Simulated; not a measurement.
LiF:
```yaml
crystal:
  lattice:
    - [0.00000, 1.99512, 1.99512]
    - [1.99512, 0.00000, 1.99512]
    - [1.99512, 1.99512, 0.00000]
  atoms:
    - { symbol: Li, position: [0.00000, 0.00000, 0.00000] }
    - { symbol: F, position: [0.50000, 0.50000, 0.50000] }
```

Relaxed with r²SCAN.

Task: Give charges and volumes of the symmetry-independent atoms from Bader basins, r²SCAN (plane waves, PAW).

Result: 

| atom | Bader charge (e) | Bader volume (Å³) |
|---|---|---|
| Li1 | +0.91 | 2.7 |
| F2 | -0.91 | 13.2 |

Space group Fm-3m (rock salt). Symmetry was held in the r²SCAN relaxation; phonons on a q-mesh show no instability.

Potentials: the later of the program's two PAW sets.
